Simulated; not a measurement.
LuN:
```xyz
2
Lattice="0.0000 2.3788 2.3788 2.3788 0.0000 2.3788 2.3788 2.3788 0.0000" Properties=species:S:1:pos:R:3 pbc="T T T"
Lu     0.0000     0.0000     0.0000
N      2.3788     2.3788     2.3788
```

Relaxed with HSE06. Special points in fractions of this cell's reciprocal vectors: Γ (0.000, 0.000, 0.000); X (0.500, 0.000, 0.500); U (0.625, 0.250, 0.625); K (0.375, 0.375, 0.750); L (0.500, 0.500, 0.500); W (0.500, 0.250, 0.750).

Task: List the band energies nearest the valence-band maximum at these points for plane-wave PAW HSE06.

Result: In eV from the valence-band maximum; about four levels below and three above (degenerate sets whole), none deeper than 8.9 eV; points with the same levels are listed once.

```
k                             below                above
-  --------------------------------  -------------------
Γ  -5.43 -5.43 -5.43 0.00 0.00 0.00       4.49 4.49 4.49
X           -5.47 -2.63 -0.74 -0.74       0.89 8.97 9.15
U           -5.46 -3.07 -2.61 -1.80       3.59 8.27 9.38
L           -5.43 -5.42 -2.92 -2.92  7.57 7.85 8.54 8.54
W           -5.44 -2.87 -2.42 -2.42       5.52 5.52 9.74
```

Space group Fm-3m (rock salt). The first step of the workflow began from a Materials Project structure, measured or hypothetical; the Crystallography Open Database files this formula in space group No. 225, but the cells were not matched. Its standing as an ambient phase is unchecked. Symmetry was held in the HSE06 relaxation; whether a distortion lowers the energy is not shown. The hybrid was solved on a coarse mesh, the path and, where they were found, the r²SCAN edge points; its band edges are the extreme levels among these. Scalar-relativistic: spin–orbit coupling is off unless named, which matters more the heavier the elements.

Potentials: the later of the program's two PAW sets.
